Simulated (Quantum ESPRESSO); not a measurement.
## Calculated data, SiPO3F3 (made-up cell, one site empty)

Computed with Quantum ESPRESSO 7.5. Calculation on a made-up crystal cell, not a measurement, with one named mistake planted (healthy values lack it): periodic Kohn-Sham density functional theory in plane waves with PseudoDojo standard norm-conserving scalar-relativistic pseudopotentials, each functional with its own files (v0.5 for PBE, v0.4.1 for LDA and PBEsol), no spin polarisation, no spin-orbit coupling, atoms not relaxed, stress positive in tension, energies less a fixed whole-eV offset for each atom's element; levels are Kohn-Sham levels at fractions of this cell's reciprocal vectors, counted from the reference band (half the neutral cell's valence electrons, rounded up) at Gamma; error bars cover cutoff and k-mesh only, not smearing or the files; each bar is the largest change over components, and at least 0.002 eV, 0.002 eV per angstrom or 0.02 GPa; a charged cell sits in a uniform background, with energy and stress on this program's zero of potential; no dispersion term; energies are for the whole cell, and the offsets were chosen from early runs and are not element reference energies; a distance is the largest change of any value in units of its error bar (the energy's for the smearing term), a scale change is of lengths, and a coarse mesh keeps the half-step shift; machines and their load varied, so run times do not measure scaling.

```cif
# cell vector a (Å): 5.0820 0.0000 0.0000
# cell vector b (Å): -2.5410 4.4012 0.0000
# cell vector c (Å): 0.0000 0.0000 5.5781
data_SiPO3F3
_symmetry_space_group_name_H-M 'P 1'
_symmetry_Int_Tables_number 1
_cell_length_a 5.0820
_cell_length_b 5.0821
_cell_length_c 5.5781
_cell_angle_alpha 90.000
_cell_angle_beta 90.000
_cell_angle_gamma 120.000
_cell_volume 124.76
loop_
_atom_site_label
_atom_site_type_symbol
_atom_site_fract_x
_atom_site_fract_y
_atom_site_fract_z
_atom_site_occupancy
Si1 Si 0.49262 0.01211 0.67130 1
P1 P 0.52646 0.51765 0.00536 1
F1 F 0.42096 0.27588 0.78851 1
O1 O 0.72436 0.15353 0.45680 1
O2 O 0.82561 0.57873 0.10651 1
F2 F 0.27050 0.42518 0.22018 1
F3 F 0.15154 0.73984 0.55243 1
O3 O 0.59351 0.86204 0.87517 1
_calc_lattice_type 'quartz'
_calc_empty_site 2
_calc_intended_functional 'pbe'
_calc_intended_cutoff 1143  # eV
_calc_intended_fermi_dirac_smearing 0.025  # eV
_calc_intended_scf_tolerance 1e-07  # eV
_calc_intended_electrons_removed 0
_calc_healthy_free_energy_less_offsets 23.844  # eV
_calc_healthy_scf_iterations 14
_calc_healthy_smearing_term_minus_ts 0  # eV
_calc_healthy_pressure -3.86  # GPa
_calc_healthy_stress_xx 5.14  # GPa
_calc_healthy_stress_yy 3.11  # GPa
_calc_healthy_stress_zz 3.32  # GPa
_calc_healthy_stress_yz -4.42  # GPa
_calc_healthy_stress_xz -0.6  # GPa
_calc_healthy_stress_xy 5.55  # GPa
_calc_healthy_reference_band 24
_calc_fault_kind 'wide smearing'
_calc_fault_smearing 0.37  # eV
_calc_faulty_run_command 'pw.x -nk 1 -in in'
_calc_faulty_run_processor 'AMD EPYC, Zen 5 class, virtual cores'
_calc_intended_k_mesh '5 x 5 x 4, shifted by half a step'
_calc_structure_shown 'as intended, without the mistake'
_calc_faulty_stress_zz ?
_calc_faulty_stress_xx ?
_calc_faulty_stress_yz ?
_calc_faulty_stress_xy ?
```

Atoms:
```tsv
atoms element	atom site	atom energy offset (eV)
Si	1	-115
P	3	-189
F	4	-677
O	5	-452
O	6	-452
F	7	-677
F	8	-677
O	9	-452
```

Healthy forces:
```tsv
site	x (eV/Å)	y (eV/Å)	z (eV/Å)
1	1.345	-3.622	-7.291
3	0.946	6.649	5.537
4	-2.5	-0.05	-0.348
5	-1.03	-0.249	1.915
6	-2.45	-0.998	-1.806
7	1.581	0.13	-3.233
8	1.027	2.234	2.207
9	1.082	-4.095	3.02
```

Healthy levels:
```tsv
level k point	next band up (eV)
Gamma	0.991
(1/2,1/2,1/2)	1.677
(0.15,0,0)	1.089
(0,0.15,0)	1.16
(0,0,0.15)	1.086
```

Question: Estimate the faulty stress zz of SiPO3F3 (made-up cell, one site empty).
Answer: 1.051 GPa

Question: SiPO3F3 (made-up cell, one site empty): faulty stress xx?
Answer: 4.541 GPa

Question: What faulty stress yz does the calculation give for SiPO3F3 (made-up cell, one site empty)?
Answer: -4.622 GPa

Question: SiPO3F3 (made-up cell, one site empty): faulty stress xy?
Answer: 5.529 GPa

Question: Give the table of faulty forces values for SiPO3F3 (made-up cell, one site empty).
Answer: 
Faulty forces:
```tsv
site	x (eV/Å)	y (eV/Å)	z (eV/Å)
1	1.016	-3.755	-6.42
3	0.7908	6.527	5.61
4	-2.138	-0.6278	-0.9588
5	-0.798	-0.1276	1.46
6	-2.302	-0.9234	-1.723
7	1.423	0.1374	-2.774
8	1.095	2.271	2.094
9	0.9144	-3.501	2.711
```

Further results for SiPO3F3 (made-up cell, one site empty):

| Item | Value |
| --- | --- |
| faulty free energy less offsets | 23.67 eV |
| faulty scf iterations | 13 |
| faulty smearing term minus ts | -0.463 eV |
| faulty pressure | -2.472 GPa |
| faulty stress yy | 1.825 GPa |
| faulty stress xz | 0.366 GPa |
| faulty reference band | 24 |
| other mistakes compared | 7 |
| distance from healthy | 435.6 error bars |
| distance from nearest other mistake | 428.2 error bars |
| healthy error bar energy | 0.002386 eV |
| healthy error bar stress | 0.02 GPa |
| healthy error bar force | 0.002 eV/Å |
| healthy error bar next band up | 0.002 eV |
| faulty wall time of scf and band steps on a shared machine | 710 s |

Faulty levels:
```tsv
level k point	next band up (eV)
Gamma	1.406
(1/2,1/2,1/2)	2.174
(0.15,0,0)	1.515
(0,0.15,0)	1.589
(0,0,0.15)	1.505
```
